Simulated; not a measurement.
ReTe$_{2}$:
```
ReTe2
1.0
    1.67937     0.96959     6.95391
   -1.67937     0.96959     6.95391
    0.00000    -1.93917     6.95391
Re Te
1 2
Direct
  0.00000   0.00000   0.00000
  0.24375   0.24375   0.24375
  0.75625   0.75625   0.75625
```

Relaxed with LDA. Special points in fractions of this cell's reciprocal vectors: Γ (0.000, 0.000, 0.000); T (0.500, 0.500, 0.500); H2 (0.820, 0.180, 0.500); H0 (0.500, -0.180, 0.180); L (0.500, 0.000, 0.000); S0 (0.340, -0.340, 0.000); S2 (0.660, 0.000, 0.340); F (0.500, 0.000, 0.500).

Question: List the band energies nearest the Fermi level at these points for DFT-LDA with PAW potentials.

Answer: In eV from the Fermi level; about four levels below and three above (degenerate sets whole), none deeper than 8.9 eV; points with the same levels are listed once.

| k | below | above |
|---|---|---|
| Γ | -2.86 -1.77 -1.48 -1.48 | 1.71 1.71 3.52 3.52 |
| T | -3.10 -3.10 -1.63 -1.47 -1.47 | 1.45 1.45 3.82 3.82 |
| H2 | -3.76 -3.57 -0.99 -0.26 | 0.05 1.97 1.98 |
| L | -3.63 -2.92 -2.88 -0.67 | 0.39 0.65 1.77 |
| S0 | -3.87 -3.55 -0.97 -0.24 | 0.02 1.74 2.15 |
| F | -3.52 -3.13 -3.04 -1.11 | 0.29 0.39 1.96 |

Space group R-3m. A made-up cell: these elements were put on the sites of a structure type; neither database checked (COD, Materials Project) lists it. Whether it is the stable phase at ambient conditions was not checked. The LDA relaxation kept the symmetry of its start; whether a distortion lowers the energy is not shown. No spin polarisation was allowed. A crystal of weakly bound layers computed without a dispersion correction: the cell and the soft elastic constants depend strongly on that. With an odd number of electrons in the cell and no spin polarisation, the count alone makes it a metal. Spin–orbit coupling is left out wherever it is not named.

Potentials: the earlier of the program's two PAW sets. The files were generated under PBE; for other functionals the program regenerates the frozen cores, and for LDA and PBEsol the local potential too.
